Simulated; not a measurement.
MoPd (rock salt), relaxed with PBE (plane waves, PAW): a = 5.214 Å, b = 5.214 Å, c = 5.214 Å, α = 90.00°, β = 90.00°, γ = 90.00°.

```
Item                  Result
--------------------  ------
ΔH_f (eV/atom)          1.10
B₀ by P(V) fit (GPa)     170
```

**Question.** The same phase is relaxed and computed with PBEsol in the same code. What are the cell and these values now?

**Answer.** a = b = c = 5.1454 Å, α = β = γ = 90.00°.

- ΔH_f (eV/atom) = 1.14
- B₀ by P(V) fit (GPa) = 192

Typed or built starts, not in the databases checked: MoPd, rock salt. Unstable at this level: MoPd, rock salt with PBEsol. All cells were relaxed under the symmetry of their starts (and spin orders); stability against distortions was not tested throughout. Rows with no word on spin ran without spin polarisation. Spin–orbit coupling is left out wherever it is not named.

Potentials: the earlier of the program's two PAW sets. The files were generated under PBE; for other functionals the program regenerates the frozen cores, and for LDA and PBEsol the local potential too.

The program is a plane-wave DFT code.

Formation energies count from the lowest solids of the elements computed at the same level, not from gases.
